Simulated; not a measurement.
Given:

Rb2S (anti-fluorite)

```cif
data_Rb8S4
_chemical_formula_sum 'Rb8 S4'
_space_group_name_H-M_alt 'Fm-3m'
_space_group_IT_number 225
_space_group_name_Hall '-F 4 2 3'
_cell_length_a 7.67366
_cell_length_b 7.67366
_cell_length_c 7.67366
_cell_angle_alpha 90.000
_cell_angle_beta 90.000
_cell_angle_gamma 90.000
loop_
_atom_site_label
_atom_site_type_symbol
_atom_site_symmetry_multiplicity
_atom_site_Wyckoff_symbol
_atom_site_fract_x
_atom_site_fract_y
_atom_site_fract_z
_atom_site_occupancy
Rb1 Rb 8 c 0.25000 0.25000 0.25000 1
S1 S 4 a 0.00000 0.00000 0.00000 1
```
(The calculation used a cell of 3 atoms; values per cell refer to that cell.)

E(V) scan at fixed shape, V₀ the volume above. Symmetry pins the atoms to their sites.

The numbers are results of PBEsol (plane waves to 420 eV, PAW, scalar-relativistic), not measurements. k mesh 8×8×8 (Γ-centred), Fermi-Dirac smearing 0.05 eV. E stands for the smeared free energy. Compression counts positive. Rb2S was relaxed with its symmetry unable to fall. The zero of ΔE is the relaxed starting cell.

The scan covers V/V₀ from 0.840 to 1.160 in 13 points.

Q: What is ΔE at V/V₀ = 0.840?

A: 72.6 meV/atom.

Q: What pressure does the cell carry at V/V₀ = 0.840?

A: 4.53 GPa.

Q: What is ΔE at V/V₀ = 1.160?

A: 40.4 meV/atom.

(Under strain, the slope of the energy per volume gives the stress and its curvature an elastic modulus.)
